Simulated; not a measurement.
AlN (P6_3mc), relaxed and computed with several functionals (plane waves, PAW).

```
functional  a (Å)   c (Å)  V (Å³/atom)  gap (eV)  B₀ by P(V) fit (GPa)
----------  -----  ------  -----------  --------  --------------------
HSE06       3.092  15.064        10.39      5.07                   212
LDA           ___     ___          ___       ___                   ___
r²SCAN      3.094  15.082        10.42      4.44                   210
PBE         3.118  15.199        10.66      3.80                   193
```

**Question.** Complete the blanks.

**Answer.** 
- LDA, a (Å): 3.075
- LDA, c (Å): 14.985
- LDA, V (Å³/atom): 10.23
- LDA, gap (eV): 3.75
- LDA, B₀ by P(V) fit (GPa): 210

Built on a structure type that need not be the filed one of that space group: AlN, P6_3mc (Pearson symbol hP12). Not the usual ambient phase: AlN, P6_3mc (Pearson symbol hP12). All cells were relaxed under the symmetry of their starts (and spin orders); stability against distortions was not tested throughout.

Potentials: the later of the program's two PAW sets.

The program is a plane-wave DFT code.
